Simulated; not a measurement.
SrZr2O5:
```
CELL_PARAMETERS angstrom
      4.10239     0.00000     0.00000
      0.00000     4.10239     0.00000
      0.00000     0.00000    34.00000
ATOMIC_POSITIONS crystal
  Zr 0.00000 0.00000 0.44171
  O  0.50000 0.00000 0.44227
  O  0.00000 0.50000 0.44227
  Sr 0.50000 0.50000 0.50000
  O  0.00000 0.00000 0.50000
  Zr 0.00000 0.00000 0.55829
  O  0.50000 0.00000 0.55773
  O  0.00000 0.50000 0.55773
```
The layer is periodic in x and y and isolated along z.

Relaxed with r²SCAN+D4.

**Question.** All from DFT-r²SCAN+D4 with PAW potentials, unless another level is named. Give the HSE06 ionisation potential.

**Answer.** 5.01 eV.

**Question.** What about the valence-band maximum?

**Answer.** at M.

**Question.** Next, the conduction-band minimum?

**Answer.** at Γ.

**Question.** Give the electron affinity (Kohn–Sham).

**Answer.** 1.17 eV.

Space group P4/mmm (perovskite (001) sheet AB2X5). The layer was typed in or built on a layer type; whether it exists free-standing was not checked. The r²SCAN+D4 relaxation kept the symmetry of its start; whether a distortion lowers the energy is not shown. No spin polarisation was allowed. Scalar-relativistic: spin–orbit coupling is off unless named, which matters more the heavier the elements.

Potentials: the later of the program's two PAW sets.

Edges and masses are those of Kohn–Sham bands, whose gap is no quasiparticle gap.
